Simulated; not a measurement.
Rb$_{2}$YAgF$_{6}$:
```xyz
10
Lattice="0.0000 4.5525 4.5525 4.5525 0.0000 4.5525 4.5525 4.5525 0.0000" Properties=species:S:1:pos:R:3 pbc="T T T"
Rb     6.8288     6.8288     6.8288
Rb     2.2763     2.2763     2.2763
Y      4.5525     4.5525     4.5525
Ag     0.0000     0.0000     0.0000
F      2.3988     4.5525     4.5525
F      6.7063     4.5525     4.5525
F      4.5525     2.3988     4.5525
F      4.5525     6.7063     4.5525
F      4.5525     4.5525     2.3988
F      4.5525     4.5525     6.7063
```

Relaxed with r²SCAN.

Question: Give charges and volumes of the independent atoms from Bader basins, r²SCAN in a plane-wave PAW code.

Answer: 

| atom | Bader charge (e) | Bader volume (Å³) |
|---|---|---|
| Rb1 | +0.92 | 27.8 |
| Y3 | +2.34 | 12.0 |
| Ag4 | +0.79 | 18.9 |
| F5 | -0.83 | 17.1 |

Space group Fm-3m. The first step of the workflow began from a Materials Project structure, measured or hypothetical; the Crystallography Open Database copy checked does not list it. Its standing as an ambient phase is unchecked. Symmetry was held in the r²SCAN relaxation; its stability against distortions is not shown here. The run is not spin-polarised.

Potentials: the later of the program's two PAW sets.
